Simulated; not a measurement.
Phonons of a relaxed structure of PbSe by density-functional perturbation theory (low response-accuracy setting, no LO–TO term) at Γ and zone-boundary points with q components 0 or ½ of the primitive reciprocal vectors. The numbers are results of r2SCAN (plane waves to 500 eV, PAW, scalar-relativistic), not measurements. Γ-centred k-mesh 10×10×10, Fermi–Dirac smearing 0.05 eV. The values are rounded to 5 cm⁻¹; in metals and narrow-gap cells they move by 10 % and more with mesh and smearing.

```xyz
2
Lattice="0.0000 3.0885 3.0885 3.0885 0.0000 3.0885 3.0885 3.0885 0.0000" Properties=species:S:1:pos:R:3 pbc="T T T"
Se     0.0000     0.0000     0.0000
Pb     3.0885     3.0885     3.0885
```

Space group Fm-3m (No. 225), rock salt type.

**Question.** Is this structure dynamically stable at those wavevectors?

**Answer.** No instability shows at these points (nothing beyond 15i cm⁻¹, the threshold used here). Other wavevectors were not sampled, so this does not prove stability.

**Question.** Give the phonon wavenumbers.

**Answer.** 
| q | wavenumbers (cm⁻¹; i marks imaginary) |
|---|---|
| Γ | 0 (×3), 30 (×3) |
| L (½, 0, 0) | 50 (×2), 100, 120 (×2), 145 |
| X (½, ½, 0) | 30 (×2), 45, 60 (×2), 75 |

No spin polarisation in the result.
